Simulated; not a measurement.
Au:
```xyz
2
Lattice="4.4746 0.0000 0.0000 -2.2373 3.8751 0.0000 0.0000 0.0000 26.0000" Properties=species:S:1:pos:R:3 pbc="T T F"
Au     0.0000     2.5834    13.0000
Au     2.2373     1.2917    13.0000
```
Free-standing layer in the xy plane with vacuum along z and no interaction between images.

In-plane strain on the PBE-relaxed layer, atoms relaxed; plane-wave PAW PBE. Strained cells keep their symmetry and size, so buckling under compression is not allowed; words on stability below refer to the unstrained layer.

```json
[
 {"strain x / y (%)": "-4 / -4", "ΔE (meV/atom)": "73.7", "tension xx (N/m)": "-3.88", "tension yy (N/m)": "-3.88", "work function (eV)": "5.78"},
 {"strain x / y (%)": "-2 / -2", "ΔE (meV/atom)": "16.8", "tension xx (N/m)": "-1.65", "tension yy (N/m)": "-1.65", "work function (eV)": "5.83"},
 {"strain x / y (%)": "-1 / 0", "ΔE (meV/atom)": "1.1", "tension xx (N/m)": "-0.41", "tension yy (N/m)": "-0.34", "work function (eV)": "5.84"},
 {"strain x / y (%)": "0 / 0", "ΔE (meV/atom)": "0.0", "tension xx (N/m)": "-0.01", "tension yy (N/m)": "-0.01", "work function (eV)": "5.84"},
 {"strain x / y (%)": "1 / 0", "ΔE (meV/atom)": "1.0", "tension xx (N/m)": "0.36", "tension yy (N/m)": "0.29", "work function (eV)": "5.85"},
 {"strain x / y (%)": "2 / 2", "ΔE (meV/atom)": "…", "tension xx (N/m)": "…", "tension yy (N/m)": "…", "work function (eV)": "…"},
 {"strain x / y (%)": "4 / 4", "ΔE (meV/atom)": "…", "tension xx (N/m)": "…", "tension yy (N/m)": "…", "work function (eV)": "…"}
]
```

Problem. Fill in the missing entries.

Solution. 
- 4 / 4, ΔE (meV/atom): 49.4
- 4 / 4, tension xx (N/m): 2.00
- 4 / 4, tension yy (N/m): 2.00
- 4 / 4, work function (eV): 5.90
- 2 / 2, ΔE (meV/atom): 13.5
- 2 / 2, tension xx (N/m): 1.17
- 2 / 2, tension yy (N/m): 1.17
- 2 / 2, work function (eV): 5.87

Space group P6/mmm (flat honeycomb-type). The layer was typed in or built on a layer type; whether it exists free-standing was not checked. It is flat by the symmetry kept. The PBE relaxation kept the symmetry of its start; its stability against distortions is not shown here. Spin–orbit coupling is left out wherever it is not named.

Potentials: the later of the program's two PAW sets.
